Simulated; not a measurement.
### Question
CoS₂ in space group Pa-3 (No. 205; Co on 4a, S on 8c) is relaxed with plane-wave PAW PBEsol. What lattice parameters of the conventional cell result?

### Answer
a = 5.396 Å.

### Question
Give the free coordinates with the occupied sites.

### Answer
In one choice of origin and axes:

```json
[
 {"atom": "Co", "site": "4a", "symmetry": ".-3.", "x": "0.0000", "y": "0.0000", "z": "0.0000"},
 {"atom": "S", "site": "8c", "symmetry": ".3.", "x": "0.3824", "y": "0.3824", "z": "0.3824"}
]
```

### Question
Is it a metal or does it have a gap at this level?

### Answer
No gap at this level.

The measured cell (COD 9008393; 295 K, pressure taken as ambient) has 14.16 Å³ per atom; the computed volume differs by -7.5 %, which includes thermal expansion and zero-point motion, and at this size may mean another phase or pressure.

The workflow started from an entry of the Crystallography Open Database (COD, 295 K). Its standing as an ambient phase is unchecked. Symmetry was held in the PBEsol relaxation; its stability against distortions is not shown here. The final state is ferromagnetic, chosen from 2 collinear starts compared on coarse meshes (ties went to the first, and starts can fall back to one state), not a proven ground state. No Hubbard U is applied. The compound may be a true metal, but semilocal functionals without U, or a wrong spin order, can also close a gap.

Potentials: the later of the program's two PAW sets.
